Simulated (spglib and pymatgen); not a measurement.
Se: one structure

The cell below is in an arbitrary setting: basis, origin, orientation and order of atoms are not standard.

```cif
data_Se6
_chemical_formula_sum 'Se6'
_space_group_name_H-M_alt 'P 1'
_space_group_IT_number 1
_cell_length_a 11.31065
_cell_length_b 6.72650
_cell_length_c 4.83952
_cell_angle_alpha 103.876
_cell_angle_beta 90.000
_cell_angle_gamma 147.220
loop_
_space_group_symop_operation_xyz
  'x, y, z'
loop_
_atom_site_label
_atom_site_type_symbol
_atom_site_fract_x
_atom_site_fract_y
_atom_site_fract_z
_atom_site_occupancy
Se1 Se 0.17490 0.64521 0.16713 1
Se2 Se 0.56449 0.54475 0.80031 1
Se3 Se 0.80808 0.15516 0.22526 1
Se4 Se 0.05454 0.91444 0.92354 1
Se5 Se 0.68772 0.42439 0.98167 1
Se6 Se 0.29813 0.52485 0.34849 1
```

Question: Determine the space group and list the independent atoms.

Answer: Trigonal, point group -3, Pearson symbol hR6; the primitive cell holds 6 atoms. Sites, in one of the equivalent choices of origin:

Space group R-3, hexagonal axes (No. 148); a = b = 11.311 Å, c = 4.840 Å, α = β = 90.00°, γ = 120.00°

```tsv
atom	site	symmetry	x	y	z
Se	18f	1	0.0401	0.2035	0.1107
```

Coordinates from mp-147 of the Materials Project (computed, not measured). Analysis: spglib and pymatgen, 0.01 Å.
